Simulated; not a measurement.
**A decomposition energy, worked out: ScS4**

Theory: DFT PBE, scalar-relativistic, plane waves, PAW. All cells share a 420 eV cutoff and Γ-centred k meshes spaced at most about 0.3 Å⁻¹ (about 0.25 or finer for metals, 2π included). No spin polarisation.

The zero of energy is the elements' standard structures at the same level; no fitted shifts are applied.

These are static total energies at zero pressure. The reference form of S is held partly by dispersion forces, which this level lacks.

A trial structure of ScS4 (reached from: random cell; relaxed: space group P6_3mc (No. 186), a = 6.758 Å, c = 7.266 Å) has a formation energy of -0.555 eV/atom. It holds S–S units of three or more atoms (shortest 2.15 Å). At its composition the lowest mixture among the elements and 2 reference phases computed alike (others may be missing) consists of these:

```csv
phase,source,ΔE_f (eV/atom)
S (solid),element,-0.001
Sc2S3 (Fddd),Materials Project,-1.936
```

The lowest database cell of S (-0.001) lies slightly below the reference, hence the non-zero entry.

Question: Write the balanced decomposition and find its energy per atom, per formula unit and per mole of formula units.

Answer: Balancing Sc and S gives 2 ScS4 → 5 S + Sc2S3. The left side holds 10 atoms, and the products take 5/10 (S) and 5/10 (Sc2S3) of them. The mixture therefore lies at 5/10 × (-0.001) + 5/10 × (-1.936) = -0.969 eV/atom. The reaction energy is -0.969 − (-0.555) = -0.414 eV/atom. Times 5 atoms that is -2.070 eV per ScS4, and times 96.485 it is -200 kJ per mole of ScS4. Decomposition is downhill, so the trial structure is unstable against this mixture.
